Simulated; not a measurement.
Relaxed-ion elastic tensor of TiP (CsCl type, Pm-3m) in GPa (Voigt order), DFT-PBEsol with PAW potentials; density 4.67 g/cm³, 14.03 Å³ per atom.

|  | 1 | 2 | 3 | 4 | 5 | 6 |
|---|---|---|---|---|---|---|
| 1 | 172 | 143 | 143 | 0.0 | 0.0 | 0.0 |
| 2 | 143 | 172 | 143 | 0.0 | 0.0 | 0.0 |
| 3 | 143 | 143 | 172 | 0.0 | 0.0 | 0.0 |
| 4 | 0.0 | 0.0 | 0.0 | -18.9 | 0.0 | 0.0 |
| 5 | 0.0 | 0.0 | 0.0 | 0.0 | -18.9 | 0.0 |
| 6 | 0.0 | 0.0 | 0.0 | 0.0 | 0.0 | -18.9 |

Question: Is the crystal mechanically stable?

Answer: No: the smallest eigenvalue of C is -18.9 GPa.

The cell is a constructed one: a structure type filled with these elements; neither database checked (COD, Materials Project) lists it. COD files the formula under space group No. 194. Whether it is the stable phase at ambient conditions was not checked. The cell was relaxed with PBEsol under the symmetry of its start. At this level the phase is mechanically unstable. No spin polarisation was allowed. As this level gives no gap, shear constants depend on the k-mesh and smearing (Fermi–Dirac, 0.1 eV here).

Potentials: the earlier of the program's two PAW sets. The files were generated under PBE; for other functionals the program regenerates the frozen cores, and for LDA and PBEsol the local potential too.
